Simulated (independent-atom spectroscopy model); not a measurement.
**X-ray reflectivity of Sc / SiO₂**

Model calculation of the specular X-ray reflectivity by Parratt recursion with Névot-Croce roughness and Henke factors; no beam divergence or background; θ is the grazing angle of incidence, not 2θ. Photon energy 6930.3 eV; layers from the top.

```
layer  density (g/cm³)  thickness (nm)  roughness of its top (nm)
   Sc             2.71            44.9                          1
 SiO₂              2.2       substrate                       0.95
```

```csv
θ (°),log₁₀ R
0.08,-0.03
0.11,-0.04
0.14,-0.05
0.17,-0.07
0.2,-0.10
0.23,-0.14
0.26,-0.27
0.29,-0.76
0.32,-1.02
0.35,-1.43
0.38,-1.57
0.41,-1.73
0.44,-2.06
0.47,-2.09
0.5,-2.20
0.53,-2.50
0.56,-2.55
0.59,-2.57
0.62,-2.82
0.65,-2.99
0.68,-2.93
0.71,-3.07
0.74,-3.34
0.77,-3.33
0.8,-3.33
0.83,-3.56
0.86,-3.74
0.89,-3.65
0.92,-3.74
0.95,-4.02
0.98,-4.06
1.01,-4.00
1.04,-4.17
1.07,-4.43
1.1,-4.36
1.13,-4.36
1.16,-4.61
1.19,-4.78
1.22,-4.67
1.25,-4.75
1.28,-5.03
1.31,-5.10
1.34,-5.00
1.37,-5.15
1.4,-5.44
1.43,-5.41
1.46,-5.36
1.49,-5.58
1.52,-5.83
1.55,-5.72
1.58,-5.74
1.61,-6.02
1.64,-6.18
1.67,-6.06
1.7,-6.15
1.73,-6.47
1.76,-6.52
1.79,-6.42
1.82,-6.58
1.85,-6.91
```

The reflectivity stays below one half from 0.29° on. Away from its ends the grid shows 10 minima deeper than 0.02 in log₁₀ R, and log₁₀ R is -6.9 at 1.85°. Above the critical angle this step would barely resolve the fastest fringes.
